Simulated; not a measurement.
**How far is this La2Os from the hull?**

Computed with an electronic-structure code, DFT PBE, scalar-relativistic, plane waves, PAW. All cells share a 420 eV cutoff and Γ-centred k meshes spaced at most about 0.3 Å⁻¹ (about 0.25 or finer for metals, 2π included). No spin polarisation.

Formation energies are uncorrected and refer to the elements' standard structures at the same level.

These are static total energies at zero pressure. These runs have no spin–orbit coupling, which can matter for Os.

The competitors are the elements and 2 reference phases of this chemical system (from databases or known types: La3Os, LaOs2), relaxed at the same level; other known phases may be missing.

The candidate was reached from: Te2Rh type (P-3m1).

Space group P-3m1 (No. 164). a = 4.256 Å, b = 4.256 Å, c = 6.515 Å, α = 90.00°, β = 90.00°, γ = 120.00°
```tsv
atom	site	symmetry	x	y	z
La	2d	3m.	0.3333	0.6667	0.2241
Os	1a	-3m.	0.0000	0.0000	0.0000
```

Task: Is it stable, and against what?

Result: Not stable. Its formation energy is -0.060 eV/atom. The lowest competing mixture at this composition is this:

```tsv
phase	space group	source	share of atoms	ΔE_f (eV/atom)
Os	-	element	0.1111	0.000
La3Os	Pnma (No. 62)	Materials Project	0.8889	-0.137
```

The mixture lies at -0.122 eV/atom, and the candidate lies 62 meV/atom above it. The candidate matches no cell in the subsets of the Crystallography Open Database and the Materials Project at hand. It is metastable at best. Checks: no imaginary mode on a 2×2×1 q mesh. It has the cadmium iodide type.
